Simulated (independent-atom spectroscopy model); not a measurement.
Calculated thin-foil intensities (RBEB ionisation, xraylib yields and rates) for an ideal detector. Only a fixed set of main lines is modelled (Kα, Kβ; from Sc Lℓ, Lη, Lα, Lβ1-4,6,15, Lγ1-3; from Gd Mα and Mβ, which are rough), and Siegbahn partners within 80 eV are merged at their weighted mean. Lines under 0.5 % are left out. Conditions: 60 keV beam, spectrum up to 20 keV.

**Question.** Every element of the compound shows at least one peak. Which elements are present, and in what ratio?

```csv
energy (keV),relative intensity
0.525,70.7
0.677,79.2
4.993,4.1
5.589,1.1
5.633,100.0
6.196,6.4
6.206,43.4
6.317,9.4
6.370,0.94
6.587,16.7
7.183,7.5
7.482,3.8
```

In this model the signal per atom, relative to the largest, is 0.707 for the peak at 0.525, 0.792 for the peak at 0.677, 1.00 for the peak at 5.633.

**Answer.** SmOF. Assignments: 0.525 O Kα1,2, 0.677 F Kα1,2, 4.993 Sm Lℓ, 5.589 Sm Lη, 5.633 Sm Lα1,2, 6.196 Sm Lβ4, 6.206 Sm Lβ1, 6.317 Sm Lβ3, 6.370 Sm Lβ6, 6.587 Sm Lβ2,15, 7.183 Sm Lγ1, 7.482 Sm Lγ2,3. Intensity over signal per atom gives O 70.7/0.707 ≈ 100, F 79.2/0.792 ≈ 100, Sm 100.0/1.00 ≈ 100, in the ratio 1 : 1 : 1.
